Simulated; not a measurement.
A starting guess for TaAs:

```
CELL_PARAMETERS angstrom
      3.18223     0.00000     0.00000
      0.00000     3.18223     0.00000
      0.00000     0.00000     3.18223
ATOMIC_POSITIONS crystal
  Ta 0.00000 0.00000 0.00000
  As 0.50000 0.50000 0.50000
```

Q: What pressure does DFT-r²SCAN with PAW potentials find here?

A: 2.9 GPa.

Q: Cell and atoms are relaxed under the start's symmetry. What changes?

A: The volume grows by 1.5 % and the energy changes by -2 meV/atom; space group Pm-3m. Structure at the end of this first relaxation, on a coarse k-mesh:
```
CELL_PARAMETERS angstrom
      3.19775     0.00000     0.00000
      0.00000     3.19775     0.00000
      0.00000     0.00000     3.19775
ATOMIC_POSITIONS crystal
  Ta 0.00000 0.00000 0.00000
  As 0.50000 0.50000 0.50000
```

The cell is a constructed one: a structure type filled with these elements; neither database checked (COD, Materials Project) lists it. It is not the phase usual at ambient conditions (space group No. 109). The r²SCAN relaxation kept the symmetry of its start; its stability against distortions is not shown here. No spin polarisation was allowed. Spin–orbit coupling is left out wherever it is not named.

Potentials: the earlier of the program's two PAW sets. The files were generated under PBE; for other functionals the program regenerates the frozen cores, and for LDA and PBEsol the local potential too.
